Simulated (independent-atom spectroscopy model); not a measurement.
# Electron backscattering and penetration of MnSnB₂O₆

Material: MnSnB₂O₆, density 4.765 g/cm³ (from a cell in the Crystallography Open Database). Monte Carlo simulation with 6000 electron tracks, free-atom Dirac elastic cross sections and the Joy-Luo stopping power; no straggling, secondaries or channelling.

Beam tilt 0° from the normal.

| beam (keV) | backscatter coefficient | mean exit energy / beam energy | depth holding 99 % of tracks (nm) | median deposition depth (nm) | radius holding 90 % of exits (nm) |
| --- | --- | --- | --- | --- | --- |
| 3 | 0.23 | 0.68 | 88 | 30 | 44 |
| 7 | 0.24 | 0.67 | 330 | 110 | 190 |
| 25 | 0.25 | 0.67 | 2700 | 910 | 1600 |

Run: 0.94 s of CPU time on 1 thread of Intel(R) Xeon(R) Processor @ 2.60GHz (shared host), peak memory 0.87 GiB.
